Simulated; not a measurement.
As:
```yaml
crystal:
  lattice:
    - [2.72105, 0.00000, 0.00000]
    - [-1.36052, 2.35650, 0.00000]
    - [0.00000, 0.00000, 26.00000]
  atoms:
    - { symbol: As, position: [0.00000, 0.00000, 0.50000] }
```
The layer is periodic in x and y and isolated along z.

Relaxed with r²SCAN+D4. Special points in fractions of this cell's reciprocal vectors: Γ (0.000, 0.000, 0.000); M (0.500, 0.000, 0.000); K (0.333, 0.333, 0.000).

Q: List the band energies nearest the Fermi level at these points for r²SCAN+D4 (plane waves, PAW).

A: In eV from the Fermi level; levels below down to 8.9 eV, and above at most the first one (none is listed at K); … stands for higher levels left out; points with the same levels are listed once.

```csv
k,below,above
Γ,-4.13,3.78 …
M,-6.43,0.69 …
K,-7.88 -4.00 -4.00,…
```

Space group P6/mmm (flat triangular-type). The layer was typed in or built on a layer type; whether it exists free-standing was not checked. It is flat by the symmetry kept. The r²SCAN+D4 relaxation kept the symmetry of its start; whether a distortion lowers the energy is not shown. Scalar-relativistic: spin–orbit coupling is off unless named, which matters more the heavier the elements.

Potentials: the later of the program's two PAW sets.
